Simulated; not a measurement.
Zr2NO2:
```
CELL_PARAMETERS angstrom
      3.21799     0.00000     0.00000
     -1.60899     2.78686     0.00000
      0.00000     0.00000    36.00000
ATOMIC_POSITIONS crystal
  O  0.33333 0.66667 0.43343
  Zr 0.66667 0.33333 0.46054
  N  0.00000 0.00000 0.49514
  Zr 0.33333 0.66667 0.53817
  O  0.00000 0.00000 0.56657
```
The run is spin-polarised, in the one order tried: ferromagnetic.
The layer is periodic in x and y and isolated along z.

Relaxed with r²SCAN+D4.

### Question
All from plane-wave PAW r²SCAN+D4, unless another level is named. Give the net moment.

### Answer
0.15 μB per atom.

### Question
Predict the Bader charges.

### Answer
O -1.32 to -1.27, Zr +2.08 to +2.42, N -1.91 e.

Space group P3m1 (M2XT2 MXene (mixed sites)-type). The layer was typed in or built on a layer type; whether it exists free-standing was not checked. The r²SCAN+D4 relaxation kept the symmetry of its start; its stability against distortions is not shown here. Spin order of the final state: ferromagnetic, the only order run, not a proven ground state. Other orbital occupations within this spin state were not tried. No Hubbard U is applied.

Potentials: the later of the program's two PAW sets.
